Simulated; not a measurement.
Fe2CoO4:
```
Fe2CoO4
1.0
    0.00000     4.19247     4.19247
    4.19247     0.00000     4.19247
    4.19247     4.19247     0.00000
Fe Co O
4 2 8
Direct
  0.12500   0.12500   0.62500
  0.12500   0.62500   0.12500
  0.12500   0.12500   0.12500
  0.62500   0.12500   0.12500
  0.75000   0.75000   0.75000
  0.50000   0.50000   0.50000
  0.36685   0.36685   0.89944
  0.88315   0.35056   0.88315
  0.36685   0.36685   0.36685
  0.35056   0.88315   0.88315
  0.36685   0.89944   0.36685
  0.88315   0.88315   0.35056
  0.89944   0.36685   0.36685
  0.88315   0.88315   0.88315
```
The run started spin-polarised and ended ferrimagnetic, with the Fe moments opposite to those of Co.

Relaxed with r²SCAN.

Question: Map the electron localisation function on the plane through (0.125, 0.125, 0.125) spanned by u = [1, 0, 0] and v = [-1, 1, 1] in lattice vectors, from DFT-r²SCAN with PAW potentials.

Answer: x is the fraction of u, y of v (the angle between them is 90°; rows are the nearest grid lines); atoms in the plane: Fe at (0.00, 0.00), Fe at (0.50, 0.00), Co at (0.25, 0.62), Co at (0.75, 0.38), O at (0.48, 0.24), O at (0.98, 0.76), O at (0.02, 0.24), O at (0.52, 0.76).
```
y \ x   0.000  0.100  0.167  0.267  0.367  0.467  0.533  0.633  0.733  0.833  0.900   1.00
------  -----  -----  -----  -----  -----  -----  -----  -----  -----  -----  -----  -----
1.00    0.892  0.470  0.087  0.090  0.223  0.844  0.844  0.224  0.090  0.087  0.471  0.892
0.925   0.444  0.160  0.064  0.065  0.082  0.402  0.396  0.079  0.061  0.065  0.150  0.444
0.850   0.729  0.446  0.106  0.025  0.255  0.691  0.720  0.378  0.050  0.198  0.550  0.729
0.775   0.385  0.798  0.290  0.105  0.624  0.654  0.369  0.769  0.103  0.588  0.779  0.385
0.700   0.797  0.473  0.135  0.484  0.126  0.823  0.795  0.724  0.091  0.500  0.809  0.797
0.625   0.350  0.110  0.626  0.983  0.261  0.222  0.388  0.112  0.028  0.056  0.219  0.350
0.550   0.033  0.064  0.183  0.487  0.095  0.048  0.023  0.030  0.058  0.041  0.022  0.033
0.450   0.033  0.022  0.041  0.058  0.030  0.023  0.048  0.095  0.487  0.183  0.064  0.033
0.375   0.350  0.218  0.055  0.028  0.112  0.388  0.223  0.261  0.983  0.626  0.111  0.350
0.300   0.797  0.809  0.500  0.091  0.724  0.795  0.823  0.123  0.484  0.135  0.480  0.797
0.225   0.383  0.779  0.588  0.103  0.769  0.368  0.653  0.625  0.105  0.290  0.798  0.383
0.150   0.727  0.551  0.198  0.050  0.378  0.718  0.690  0.256  0.025  0.106  0.446  0.727
0.0750  0.444  0.150  0.065  0.061  0.079  0.396  0.402  0.082  0.065  0.064  0.160  0.444
0.000   0.892  0.470  0.087  0.090  0.223  0.844  0.844  0.224  0.090  0.087  0.471  0.892
```

The density is the valence pseudo-density with augmentation charge, so density and ELF within about 1 Å of a nucleus are not all-electron values.

Space group Fd-3m (normal spinel, with Co on the tetrahedral and Fe on the octahedral sites; real cobalt ferrite is largely inverse). The workflow started from a Materials Project entry (that database holds measured and hypothetical structures alike); the Crystallography Open Database copy checked does not list it. Whether it is the stable phase at ambient conditions was not checked. The cell was relaxed with r²SCAN under the symmetry of its start, as lowered by the spin order; its stability against distortions is not shown here. Magnetic state: ferrimagnetic, chosen from 4 collinear starts compared on coarse meshes (ties went to the first, and starts can fall back to one state), not a proven ground state. Other orbital occupations within this spin state were not tried. No Hubbard U is applied. For itinerant 3d metals, meta-GGAs of the SCAN family and hybrids are commonly reported to give too large moments.

Potentials: the later of the program's two PAW sets.
